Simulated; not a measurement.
**Is this In2Sb stable against decomposition?**

Level of theory: DFT PBE, scalar-relativistic, plane waves, PAW. Settings: cutoff 420 eV, Γ-centred meshes spaced at most about 0.3 Å⁻¹, and about 0.25 Å⁻¹ or finer for metals (2π included), Gaussian smearing. No spin polarisation.

The zero of energy is the elements' standard structures at the same level; no fitted shifts are applied.

Temperature and zero-point effects are left out. These runs have no spin–orbit coupling, which can matter for Sb.

The competitors are the elements and 5 reference phases of this chemical system (from databases or known types: In2Sb, In3Sb, In5Sb3, InSb, InSb3), relaxed at the same level; other known phases may be missing.

The candidate was reached from: TbPt2 type (Fd-3m).

```
In Sb
1.0
     0.00000    4.41711    4.41711
     4.41711    0.00000    4.41711
     4.41711    4.41711    0.00000
In Sb
4 2
Direct
  0.12500 0.12500 0.12500
  0.62500 0.12500 0.12500
  0.12500 0.12500 0.62500
  0.12500 0.62500 0.12500
  0.50000 0.50000 0.50000
  0.75000 0.75000 0.75000
```

Question: Is it stable, and against what?

Answer: Not stable. Its formation energy is 0.228 eV/atom. The lowest competing mixture at this composition is this:

```
phase      space group   source  share of atoms  ΔE_f (eV/atom)
   In                -  element          0.3333         -0.0017
 InSb  F-43m (No. 216)      COD          0.6667          -0.128
```

The lowest database cell of In (-0.0017) lies slightly below the reference, hence the non-zero entry.

The mixture lies at -0.086 eV/atom, and the candidate lies 0.31 eV/atom above it. The candidate matches no cell in the subsets of the Crystallography Open Database and the Materials Project at hand. The margin is far too high for a likely synthesis. It has the cubic Laves (C15) type.
